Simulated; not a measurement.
In a layered crystal C₃₃ measures how stiffly the sheets hold together, C₄₄ how easily they slide, and C₁₁/C₃₃ how unlike sound travels along and across them.

MoS2 serves as the reference. Hexagonal and trigonal crystals, c along the stacking.

Methods, by column: C₁₁, C₃₃, C₄₄: r²SCAN with a dispersion term, elastic tensor; density: r²SCAN, relaxed cell. The D4 dispersion term is added in values of the rows MoS2, WS2, ZrS2, Bi2Se3, PtS2, WSe2.

Runs started from generated or typed cells of the structure named: MoS2; ZrS2; Bi2Se3; PtS2. Spin–orbit coupling is left out unless named.

Model: anisotropy = C₁₁/C₃₃; longitudinal speed in the plane = √(C₁₁/ρ); longitudinal speed along c = √(C₃₃/ρ); transverse speed along c = √(C₄₄/ρ).

```tsv
crystal	C₁₁ (GPa)	C₃₃ (GPa)	C₄₄ (GPa)	density (g/cm³)	C₁₁/C₃₃	in-plane speed (km/s)	cross-plane speed (km/s)	shear speed along c (km/s)
MoS2 (P6₃/mmc), reference	230	44.1	14.0	4.88	5.2	6.9	3.0	1.69
WS2 (P6₃/mmc)	253	44.5	14.2	7.53	[?]	[?]	[?]	[?]
ZrS2 (CdI2 type)	140	29.2	7.80	3.71	4.8	6.1	2.8	1.45
Bi2Se3 (R-3m)	83.4	31.6	16.1	7.42	2.6	3.4	2.1	1.47
PtS2 (CdI2 type)	206	21.9	20.8	7.58	9.4	5.2	1.7	1.66
WSe2 (P6₃/mmc)	200	43.2	14.3	9.09	[?]	[?]	[?]	[?]
```

Fill in the missing entries.


- WSe2: anisotropy: 200/43.2 = 4.6; in-plane speed: √(200/9.09) = 4.7 km/s; cross-plane speed: √(43.2/9.09) = 2.2 km/s; shear speed along c: √(14.3/9.09) = 1.25 km/s.
- WS2: anisotropy: 253/44.5 = 5.7; in-plane speed: √(253/7.53) = 5.8 km/s; cross-plane speed: √(44.5/7.53) = 2.4 km/s; shear speed along c: √(14.2/7.53) = 1.37 km/s.

In order of anisotropy, highest first: PtS2 (9.4 ± 1.2), WS2 (5.7 ± 0.70) ≈ MoS2 (5.2 ± 0.64) ≈ ZrS2 (4.8 ± 0.59) ≈ WSe2 (4.6 ± 0.56), Bi2Se3 (2.6 ± 0.32). The ± follows from allowances picked for this note (C₁₁ 5 %, C₃₃ 5 %, 10 % for the model), carried to first order and added in quadrature; ≈ joins neighbours closer than their two ± added in quadrature.

C₃₃ and C₄₄ depend strongly on the dispersion correction. Where several phases of a formula are at hand, those over 0.1 eV/atom above the lowest were not drawn (by r²SCAN where it compared them, else by the largest value; a layered or molecular lowest phase counts only with a dispersion term); other phases could lie lower still. Rows are perfect crystals in the structures named, stable or not; films, defects and interfaces will differ. The rows are a sample and no shortlist: familiar crystals first, some related and some not, whatever their agreement with measurement; tables with many equal figures were not kept. Limits of the draw: C₄₄ over 0.3 GPa; no unfamiliar magnets, and cubic perovskites only if shown or known to be stable. As a rule kept out of such tables: 4f compounds, open-shell compounds run without a Hubbard term, cells found unstable in the tests at hand, cells close to a higher symmetry, and runs set to a pressure or over 12 % in volume from the crystal's fullest run.
